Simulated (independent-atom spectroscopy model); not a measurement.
Model calculation of the refractive index n = 1 − δ + i β from Henke atomic scattering factors, independent atoms; the tables cover 30 eV to 30 keV.

The intended calculation: Nd₅Sb₃, density 7.302 g/cm³, photon energy 6930.3 eV.

Q: This was typed. What does the program do?

```yaml
formula: Nd5Sb3
density: 7.302   # g/cm3
photon_energy: 6.9303   # eV
```

A: It refuses the input: photon energy outside the tables. The energy was typed in keV where eV is read. The sound input gives δ = 2.379e-05 and β = 4.884e-06.
